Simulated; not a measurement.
AlPd:
```
AlPd
1.0
    3.04171     0.00000     0.00000
    0.00000     3.04171     0.00000
    0.00000     0.00000     3.04171
Pd Al
1 1
Direct
  0.00000   0.00000   0.00000
  0.50000   0.50000   0.50000
```

Relaxed with PBEsol. Special points in fractions of this cell's reciprocal vectors: Γ (0.000, 0.000, 0.000); X (0.000, 0.500, 0.000); M (0.500, 0.500, 0.000); R (0.500, 0.500, 0.500).

Problem. List the band energies nearest the Fermi level at these points for PBEsol with spin–orbit coupling (plane waves, PAW).

Solution. In eV from the Fermi level; about four levels below and three above (degenerate sets whole), none deeper than 8.9 eV; points with the same levels are listed once.

```json
[
 {"k": "Γ", "below": "-3.00 -3.00 -3.00 -3.00 -2.71 -2.71", "above": "4.26 4.26 4.55 4.55 4.55 4.55"},
 {"k": "X", "below": "-2.74 -2.74 -1.12 -1.12", "above": "6.60 6.60 9.08 9.08"},
 {"k": "M", "below": "-2.71 -2.71 -1.96 -1.96", "above": "2.06 2.06 2.69 2.69"},
 {"k": "R", "below": "-1.91 -1.91 -1.91 -1.91", "above": "1.27 1.27 1.92 1.92"}
]
```

Space group Pm-3m (CsCl type). The start of the workflow was typed in or built on a structure type; the Crystallography Open Database copy checked does not list it. Its standing as an ambient phase is unchecked. The PBEsol relaxation kept the symmetry of its start; whether a distortion lowers the energy is not shown. No spin polarisation was allowed.

Potentials: the earlier of the program's two PAW sets. The files were generated under PBE; for other functionals the program regenerates the frozen cores, and for LDA and PBEsol the local potential too.
